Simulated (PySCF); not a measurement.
F3OW+ (SMILES [O]=[W+]([F])([F])[F]): values from several kinds of calculation

| quantity | value | level | conditions |
|---|---|---|---|
| highest occupied level | -19.77 eV | CAM-B3LYP/def2-TZVP, PySCF | [1] |
| highest occupied level | -16.50 eV | PBE/def2-TZVP, PySCF | [1] |
| highest occupied level | -18.29 eV | PBE0/def2-TZVP, PySCF | [1] |
| mean static polarisability | 32.6 bohr³ | CAM-B3LYP/def2-TZVP, PySCF | [1] |
| mean static polarisability | 34.4 bohr³ | PBE/def2-TZVP, PySCF | [1] |
| mean static polarisability | 32.8 bohr³ | PBE0/def2-TZVP, PySCF | [1] |
| orbital gap | 10.72 eV | CAM-B3LYP/def2-TZVP, PySCF | [1] |
| orbital gap | 5.64 eV | PBE/def2-TZVP, PySCF | [1] |
| orbital gap | 8.13 eV | PBE0/def2-TZVP, PySCF | [1] |

[1] gas phase, geometry B3LYP-D3(BJ)/def2-SVP.

Levels differ between rows, so values are not all on one footing.
